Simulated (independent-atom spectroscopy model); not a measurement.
Model calculation of the specular X-ray reflectivity by Parratt recursion with Névot-Croce roughness and Henke factors; no beam divergence or background; θ is the grazing angle of incidence, not 2θ. Photon energy 8047.8 eV (λ = 1.5406 Å).

**Question.** A film of Pd lies on MgO (density 3.58 g/cm³, roughness 0.45 nm). What thickness, density and surface roughness give this curve?

```
θ (°)  log₁₀ R
  0.1    -0.02
 0.15    -0.03
  0.2    -0.04
 0.25    -0.05
  0.3    -0.07
 0.35    -0.09
  0.4    -0.15
 0.45    -0.30
  0.5    -1.01
 0.55    -1.05
  0.6    -1.15
 0.65    -1.87
  0.7    -1.93
 0.75    -1.65
  0.8    -1.86
 0.85    -2.55
  0.9    -2.55
 0.95    -2.19
    1    -2.27
 1.05    -2.75
  1.1    -3.25
 1.15    -2.75
  1.2    -2.62
 1.25    -2.85
  1.3    -3.47
 1.35    -3.43
  1.4    -3.05
 1.45    -3.04
  1.5    -3.37
 1.55    -3.94
  1.6    -3.63
 1.65    -3.36
  1.7    -3.43
 1.75    -3.82
  1.8    -4.23
 1.85    -3.86
  1.9    -3.68
 1.95    -3.80
    2    -4.21
 2.05    -4.45
  2.1    -4.11
 2.15    -3.99
  2.2    -4.15
 2.25    -4.55
  2.3    -4.65
 2.35    -4.36
  2.4    -4.29
 2.45    -4.47
  2.5    -4.84
 2.55    -4.85
```

**Answer.** The curve was made with thickness 17.8 nm, density 11.06 g/cm³ and roughness 0.29 nm. In a fit the fringe spacing fixes the thickness, the fringe contrast, and the critical angle where the film's is the higher one, the density, and the decay at high angle the roughness. Three successive clear minima on this grid, from 1.8° to 2.3°, give λ/(2Δsin θ) ≈ 18 nm without a refraction correction.
